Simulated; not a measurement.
## Zr3ZnN under compression: one row to predict

The cell was found from a structure generator's guess, not taken from experiment.

Theory: DFT PBE, scalar-relativistic, plane waves, PAW. The final run on the 5-atom cell used 420 eV, a Γ-centred 8×8×8 mesh, 0.10 eV smearing and no spin polarisation.

```cif
data_structure
_symmetry_space_group_name_H-M 'Pm-3m'
_symmetry_Int_Tables_number 221
_cell_length_a 4.4464
_cell_length_b 4.4464
_cell_length_c 4.4464
_cell_angle_alpha 90.000
_cell_angle_beta 90.000
_cell_angle_gamma 90.000
_cell_volume 87.91
loop_
_atom_site_label
_atom_site_type_symbol
_atom_site_symmetry_multiplicity
_atom_site_Wyckoff_symbol
_atom_site_fract_x
_atom_site_fract_y
_atom_site_fract_z
_atom_site_occupancy
Zr1 Zr 3 c 0.00000 0.50000 0.50000 1
Zn1 Zn 1 a 0.00000 0.00000 0.00000 1
N1 N 1 b 0.50000 0.50000 0.50000 1
```

The cell was set to several volumes, with shape and atoms relaxed at each where symmetry leaves them free. Pressure is positive in compression, and energies count from the lowest row. No row has a gap on its mesh.

| row | V (Å³/atom) | P (GPa) | ΔE (meV/atom) |
| --- | --- | --- | --- |
| 1 | 15.472 | 23.56 | 139.0 |
| 2 | 15.999 | ? | ? |
| 3 | 16.527 | 9.96 | 31.0 |
| 4 | 17.054 | 4.59 | 7.3 |
| 5 | 17.582 | 0.00 | 0.0 |
| 6 | 18.109 | -3.94 | 6.7 |
| 7 | 18.636 | -7.31 | 25.4 |
| 8 | 19.340 | -11.05 | 66.0 |

Task: Find B = −V·ΔP/ΔV from rows 4 and 6 and from rows 1 and 3, and from the two its slope B′ and its value B0 at zero pressure.

Result: Rows 4 and 6 give −(17.054 + 18.109)/2 × (-3.94 − (4.59))/(18.109 − 17.054) = 142.2 GPa at a mean pressure of 0.32 GPa. Rows 1 and 3 give −(15.472 + 16.527)/2 × (9.96 − (23.56))/(16.527 − 15.472) = 206.2 GPa at a mean pressure of 16.76 GPa. So B′ = (206.2 − 142.2)/(16.76 − (0.32)) = 3.89 and B0 = 142.2 − 3.89 × (0.32) = 141.0 GPa. A third-order Birch–Murnaghan fit to all the energies gives B0 = 141.5 GPa and B′ = 4.2.

Task: Estimate the pressure and energy of row 2.

Result: From row 5, V0 = 17.582 × (1 + (0.00)/141.0) = 17.582 Å³/atom. Murnaghan's form P = (B0/B′)·[(V0/V)^B′ − 1] gives (141.0/3.89) × [(17.582/15.999)^3.89 − 1] = 16.07 GPa; the computed pressure is 16.23 GPa, so the estimate is off by -0.16 GPa. The work of compression from row 3, with the mean of the two pressures, gives ΔE = 31.0 + (16.07 + 9.96)/2 × (16.527 − 15.999)/160.2 × 1000 = 73.9 meV/atom (1 eV/Å³ = 160.2 GPa); the computed value is 73.8 meV/atom.

All volumes keep the k mesh of the relaxed cell. Symmetry constrained the relaxation, so the result can be a saddle point.

Wall-clock times with 5 atoms in the input, where recorded: PBE single point (7 runs), 4.8 to 7.6 s each; PBE cell relaxation, 15 s. They ran on one thread of Arm Neoverse V2. Launch command: `dft run input.yaml --threads 1 --pin off --max-ram 3072MiB --backend cpu --events-out ev --progress --plain --runs-dir out`. The times give a sense of scale, and aren't a controlled comparison. The hosts were shared with other jobs. The program was a development build.
